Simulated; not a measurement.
Question: Each is relaxed and computed with an electronic-structure code at the PBE level (PAW). Which is the only one with a gap?
A. InP, P6_222 (In on 3d, P on 3c)
B. BiB, P6_222 (B on 3d, Bi on 3c)
C. BeSe, P6_222 (Be on 3d, Se on 3c)
D. SiGe, P6_222 (Ge on 3d, Si on 3c)

Answer: C, BeSe, P6_222 (Be on 3d, Se on 3c). BeSe: gap 2.15 eV (indirect); BiB: metal; SiGe: metal; InP: metal. Constructed cells (a structure type filled with these elements, in neither database checked): BeSe, P6_222 (Be on 3d, Se on 3c); BiB, P6_222 (B on 3d, Bi on 3c); SiGe, P6_222 (Ge on 3d, Si on 3c); InP, P6_222 (In on 3d, P on 3c). Not the usual ambient phase, which is zinc blende for both: InP and BeSe. All cells were relaxed under the symmetry of their starts (and spin orders); stability against distortions was not tested throughout. Scalar-relativistic: spin–orbit coupling is off unless named, which matters more the heavier the elements.

Potentials: the later of the program's two PAW sets.
